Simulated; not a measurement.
Question: Monolayer BC3 (BC3-type, P6/mmm in the vacuum cell, 8 atoms) is relaxed with the unnamed program at the PBE level (PAW). What in-plane lattice and thickness result?

Answer: a = 5.171 Å; 0.00 Å between the outermost nuclei.

Band gap: 0.66 eV (indirect). Valence-band maximum: at Γ. Conduction-band minimum: at M. Ionisation potential (Kohn–Sham): 5.57 eV. Electron affinity (Kohn–Sham): 4.91 eV. Electron effective mass, in the valley at M: 0.15 along x, 1.4 along y (mₑ). Hole effective mass, in the valley at Γ: band 1: 0.74 mₑ; band 2: 0.36 mₑ.

The layer was typed in or built on a layer type; whether it exists free-standing was not checked. It is flat by the symmetry kept. The cell was relaxed with PBE under the symmetry of its start; whether a distortion lowers the energy is not shown.

Potentials: the later of the program's two PAW sets.
